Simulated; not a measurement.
W2CH2O2:
```yaml
crystal:
  lattice:
    - [2.91580, 0.00000, 0.00000]
    - [-1.45790, 2.52516, 0.00000]
    - [0.00000, 0.00000, 42.00000]
  atoms:
    - { symbol: H, position: [0.33333, 0.66667, 0.40924] }
    - { symbol: O, position: [0.33333, 0.66667, 0.43273] }
    - { symbol: W, position: [0.66667, 0.33333, 0.46803] }
    - { symbol: C, position: [0.00000, 0.00000, 0.50000] }
    - { symbol: W, position: [0.33333, 0.66667, 0.53197] }
    - { symbol: O, position: [0.66667, 0.33333, 0.56727] }
    - { symbol: H, position: [0.66667, 0.33333, 0.59076] }
```
The layer is periodic in x and y and isolated along z.

Relaxed with PBE.

Decompose the optical modes at Γ and say which are infrared and Raman allowed.

Point group -3m: 3A1g + 3A2u + 3Eg + 3Eu. Infrared: A2u, Eu. Raman: A1g, Eg.

Assign frequencies (DFPT, PBE (plane waves, PAW)).

Eg 84, Eu 92, A1g 146, Eg 173, A2u 435, A1g 438, Eu 465, Eg 471, Eu 558, A2u 656, A2u 3319, A1g 3320 cm⁻¹.

Space group P-3m1 (M2XT2 MXene (fcc sites)-type). The layer was typed in or built on a layer type; whether it exists free-standing was not checked. The cell was relaxed with PBE under the symmetry of its start; whether a distortion lowers the energy is not shown. No spin polarisation was allowed. No Hubbard U is applied. As this level gives no gap, phonon frequencies hold no LO–TO term and depend on the k-mesh and smearing (Fermi–Dirac, 0.1 eV here). Scalar-relativistic: spin–orbit coupling is off unless named, which matters more the heavier the elements.

Potentials: the later of the program's two PAW sets.
